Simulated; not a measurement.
A run. Input:

Input:
```yaml
crystal:
  lattice:
    - [3.0301061018, 0.0, 0.0]
    - [-1.5150530509, 2.6241488603, 0.0]
    - [0.0, 0.0, 4.6564267614]
  atoms:
    - { symbol: Li, position: [0.3333333333, 0.6666666667, 0.3840316344] }
    - { symbol: Li, position: [0.6666666667, 0.3333333333, 0.8840316344] }
    - { symbol: F, position: [0.3333333333, 0.6666666667, 0.9909583656] }
    - { symbol: F, position: [0.6666666667, 0.3333333333, 0.4909583656] }
kpoints:
  mp_grid: { grid: [10, 10, 6] }
  band_path:
    path:
      - [[0.0, 0.0, 0.0], [0.5, 0.0, 0.0], [0.3333333333, 0.3333333333, 0.0], [0.0, 0.0, 0.0], [0.0, 0.0, 0.5], [0.5, 0.0, 0.5], [0.3333333333, 0.3333333333, 0.5], [0.0, 0.0, 0.5]]  # Γ-M-K-Γ-A-L-H-A
      - [[0.5, 0.0, 0.5], [0.5, 0.0, 0.0]]  # L-M
      - [[0.3333333333, 0.3333333333, 0.5], [0.3333333333, 0.3333333333, 0.0]]  # H-K
      - [VBM, CBM]
    npoints: 12
basis: { xc_grid: 2 }
hamiltonian:
  xc: lda
  pseudopotentials: { kind: paw }
scf:
  n_extra_bands: 8
  convergence: { dr2_threshold: 0.0000000001 }
  occupations: { method: fixed }
checkpoint: { write: static.run }
output:
  forces: true
  stress: true
  eigenvalues: true
  cutoff_correction: 700 eV
  dos:
    e_range: [-15.0, 12.0]
    de: 0.05
    nscf_kmesh: { grid: [16, 16, 9] }
    projected: { site_lists: { cell: [F, Li] } }
```

Output (shortened):

```
Pseudopotential: Li, paw, valence charge 3
Pseudopotential: F, paw, valence charge 7
Functional definition: SPW92
Crystal: 4 atoms, lattice volume = 37.025 Å³
Basis set: ecut = 420 eV, 711 PW (Γ), exchange–correlation on 48×48×64 points (8 copies of the dense FFT grid, shifted against one another)
Bands: 18, of which v1, the nominal top of the filled ones, is band 10 counted from 1 (9 counted from 0)
Symmetry: 12 space group operations
Space group: P63mc (ITA 186), of the structure as read, at distance tolerance 3.3e-5 Å
k-points: 56 of 600 (time reversal used)
SCF iter   1: F=—  HF=-1997.251335 eV  |F-HF|=—  |Δ(HF+E_count)|=         —  Δρ=2.04e-2  dr2=1.08e-1  ethr=1.77e-3  ⟨swp⟩=4.0  Hψ=3808  notcnv=0  defer=334
preconditioner: auto → none
SCF iter   2: F=—  HF=-1997.216842 eV  |F-HF|=—  |Δ(HF+E_count)|=   3.45e-2  Δρ=1.03e-2  dr2=1.65e-2  ethr=5.39e-4  ⟨swp⟩=2.6  Hψ=1955  notcnv=0  defer=335
SCF iter   3: F=—  HF=-1997.210032 eV  |F-HF|=—  |Δ(HF+E_count)|=   6.81e-3  Δρ=1.91e-3  dr2=7.16e-4  ethr=8.26e-5  ⟨swp⟩=2.1  Hψ=1322  notcnv=0  defer=336
SCF iter   4: F=—  HF=-1997.209210 eV  |F-HF|=—  |Δ(HF+E_count)|=   8.22e-4  Δρ=2.91e-4  dr2=1.52e-5  ethr=3.58e-6  ⟨swp⟩=2.0  Hψ=1454  notcnv=0  defer=336
SCF iter   5: F=—  HF=-1997.209199 eV  |F-HF|=—  |Δ(HF+E_count)|=   1.11e-5  Δρ=1.89e-5  dr2=9.34e-8  ethr=7.61e-8  ⟨swp⟩=2.0  Hψ=924  notcnv=0  defer=196
SCF iter   6: F=—  HF=-1997.209198 eV  |F-HF|=—  |Δ(HF+E_count)|=   5.09e-7  Δρ=1.63e-6  dr2=2.76e-10  ethr=4.67e-10  ⟨swp⟩=2.3  Hψ=1181  notcnv=0  defer=196
SCF iter   7: F=-1997.209198 eV  HF=-1997.209198 eV  |F-HF|=4.27e-11  |Δ(HF+E_count)|=  3.05e-11  Δρ=5.60e-7  dr2=5.34e-11  ethr=1.00e-12  ⟨swp⟩=8.9  Hψ=4431  notcnv=0
SCF 1 converged in 7 iterations: F = -1997.209198 eV  dr2 = 5.34e-11
NSCF: frozen V_eff on 28 k-points
NSCF: frozen V_eff on 28 k-points
NSCF: frozen V_eff on 2 k-points
NSCF: frozen V_eff on 3 k-points
NSCF: frozen V_eff on 3 k-points
NSCF: frozen V_eff on 3 k-points
NSCF: frozen V_eff on 3 k-points
NSCF: frozen V_eff on 124 k-points
NSCF: frozen V_eff on 150 k-points
SCF converged after 7 iterations
Free energy (F): -1997.209198 eV
Harris-Foulkes:  -1997.209198 eV  (|F-HF|=4.27e-11)
Internal energy: -1997.209198 eV  (E = F + TS)
E sigma→0 (E₀):  -1997.209198 eV
Estimated correction to a cutoff of 700 eV: -0.016252 eV
Fermi energy:    -0.711894 eV
--- Per-component energies (eV) ---
  E_band       = -259.677412
  E_kinetic    = 458.888742
  E_local      = -1434.578528  (includes V_loc(G=0)·N_el)
  E_nonlocal   = 86.351726
  E_hartree    = 509.873308
  E_xc         = -179.146416
  E_vxc        = -232.151320  (∫ρ·V_xc dr)
  E_paw        = -412.896088  (= ΣΔE_a)
  E_vpaw       = -157.938948  (= ΣTr[D̂ρ^β])
  E_aug_tail   = 0.004029  (compensation charges beyond the density's cutoff)
  E_ewald      = -1025.932474
  E_core_change = 0.226503  (= ΣΔE_core)
  E_smearing   =  0.000000  (= −TS)
  E_closure    = 0.000000  (closes the sum)
  Σ components = -1997.209198   (vs F -1997.209198, Δ=0.00e0)
  [band-id]    e_kinetic+e_local+e_nonlocal+2·e_hartree+e_vxc+e_vpaw+e_augmentation_tail = -259.677683   (vs E_band -259.677412, Δ=-2.71e-4)
--- Forces (eV/Å), atoms counted from 1 ---
  atom   1  Li     0.00000000     0.00000000     0.00008705
  atom   2  Li     0.00000000     0.00000000     0.00008705
  atom   3  F      0.00000000     0.00000000    -0.00008823
  atom   4  F      0.00000000     0.00000000    -0.00008823
  max |Σ_I F_I| component: 2.36e-6 eV/Å
--- Stress (GPa, compression-positive) ---
       -0.000900       0.000000       0.000000
        0.000000      -0.000900       0.000000
        0.000000       0.000000      -0.014866
  P = ⅓ Tr σ = -0.0056 GPa (-0.056 kbar)
--- Band table (eV; the first three rows and the last of 56) ---
  k-point 0: bands = ["-39.8517", "-39.7836", "-19.9141", "-19.6158", "-3.2444", "-1.3415", "-1.3415", "-0.9505", "-0.9505", "-0.7119", "7.1244", "11.5355", "14.9916", "17.7098", "17.7098", "18.9225", "18.9225", "20.1651"]
  k-point 1: bands = ["-39.8472", "-39.7882", "-19.8964", "-19.6382", "-3.0872", "-1.3157", "-1.3157", "-0.9775", "-0.9775", "-0.9006", "7.3474", "11.0229", "15.4331", "17.7140", "17.7140", "18.7489", "18.7489", "19.3888"]
  k-point 2: bands = ["-39.8347", "-39.8006", "-19.8464", "-19.6976", "-2.6522", "-1.3962", "-1.2447", "-1.2447", "-1.0491", "-1.0491", "7.9706", "9.9777", "16.2943", "17.7826", "17.7826", "18.2269", "18.3645", "18.3645"]
  k-point 55: bands = ["-39.7795", "-39.7795", "-19.6839", "-19.6839", "-2.5751", "-2.5751", "-2.1885", "-2.1885", "-1.1387", "-1.1387", "11.4726", "11.4726", "13.0603", "13.0603", "18.2568", "18.2568", "20.5225", "20.5225"]
```

Cost: roughly 15 core-seconds on shared cores.

Space group P6_3mc (wurtzite). The workflow started from a Materials Project entry (that database holds measured and hypothetical structures alike); the Crystallography Open Database copy checked does not list it. It is not the phase usual at ambient conditions (space group No. 225). The LDA relaxation kept the symmetry of its start; phonons on a q-mesh show no instability.

Potentials: the later of the program's two PAW sets.

The program is a plane-wave DFT code.
